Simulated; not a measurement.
A geometry of P away from equilibrium: step 2 of the relaxation of a relaxed P cell displaced along its unstable phonon at q = (½, ½, ½) of its primitive reciprocal cell (212i cm⁻¹), largest move 0.15 Å. These are PBE (plane waves to 420 eV, PAW, scalar-relativistic) values and carry that method's errors. Γ-centred k-mesh 13×13×13 on the run's cell (coarser than for final values), Fermi–Dirac smearing 0.05 eV. The plane waves were selected for a different cell earlier on the path.

```
P
1.0
    4.95175     0.00000     0.00000
    2.47587     2.47587     0.00000
    2.47587     0.00000     2.47046
P
2
Direct
  0.72292   0.50000   0.55417
  0.27708   0.50000   0.44583
```

**Question.** Give the Cartesian forces on all atoms (eV/Å).

**Answer.** 
| atom | Fx | Fy | Fz |
|---|---|---|---|
| P1 | 0.00 | 0.00 | -0.45 |
| P2 | 0.00 | 0.00 | 0.45 |

The path ends in I4/mmm (No. 139). No spin polarisation in the result.

The run could not lose the symmetry of its start, so the end can be a saddle point.

The end of the path is a generated cell of P: the first start was made by placing the elements on the sites of a structure type, and the end was not matched to a known phase here, so it may be hypothetical. Known forms of P include space group No. 64.
